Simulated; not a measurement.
AlCo:
```
AlCo
1.0
    2.82239     0.00000     0.00000
    0.00000     2.82239     0.00000
    0.00000     0.00000     2.82239
Co Al
1 1
Direct
  0.00000   0.00000   0.00000
  0.50000   0.50000   0.50000
```

Relaxed with PBEsol. Special points in fractions of this cell's reciprocal vectors: Γ (0.000, 0.000, 0.000); X (0.000, 0.500, 0.000); M (0.500, 0.500, 0.000); R (0.500, 0.500, 0.500).

**Question.** List the band energies nearest the Fermi level at these points for plane-wave PAW PBEsol.

**Answer.** In eV from the Fermi level; about four levels below and three above (degenerate sets whole), none deeper than 8.9 eV; points with the same levels are listed once.

```tsv
k	below	above
Γ	-3.14 -3.14 -0.86 -0.86 -0.86	6.07 6.07 6.07
X	-2.52 -1.78 -1.78 -0.74	0.17 8.38 10.68 10.68
M	-2.76 -2.76 -1.57 -1.57 -0.27	2.46 3.68 13.04
R	-4.09 -4.09 -4.09 -0.23 -0.23	2.32 2.32 2.32
```

Space group Pm-3m (CsCl type). The PBEsol relaxation kept the symmetry of its start; of distortions, only those at the zone centre were tested. The workflow began spin-polarised and lost its moments.

Potentials: the earlier of the program's two PAW sets. The files were generated under PBE; for other functionals the program regenerates the frozen cores, and for LDA and PBEsol the local potential too.
